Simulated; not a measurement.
Polymorphs of AlPd, each relaxed with r²SCAN (plane waves, PAW):

A: CsCl type (Pm-3m), a = b = c = 3.0510 Å, α = β = γ = 90.00°

B: Cmcm, a = 2.7947 Å, b = 10.0343 Å, c = 4.2147 Å, α = β = γ = 90.00°

C: P2_13, a = b = c = 4.8645 Å, α = β = γ = 90.00°

D: rock salt (Fm-3m), a = 5.0888 Å, b = 5.0888 Å, c = 5.0888 Å, α = 90.00°, β = 90.00°, γ = 90.00°

**Question.** Order them by energy per atom at 0 K (lowest first) at the level r²SCAN.

**Answer.** C (+0 meV/atom), A (+34 meV/atom), B (+208 meV/atom), D (+556 meV/atom)

Built on a structure type that need not be the filed one of that space group: A. Typed or built starts, not in the databases checked: B; D. Standing as an ambient phase not checked: A; C. Perhaps ordered models of mixed-site phases: C. Unstable at this level: D. All cells were relaxed under the symmetry of their starts (and spin orders); stability against distortions was not tested throughout. Rows with no word on spin ran without spin polarisation. Scalar-relativistic: spin–orbit coupling is off unless named, which matters more the heavier the elements.

Energies hold the estimated change up to a 700 eV cutoff; steps of a few meV lie near the error of the meshes.

Potentials: the later of the program's two PAW sets.
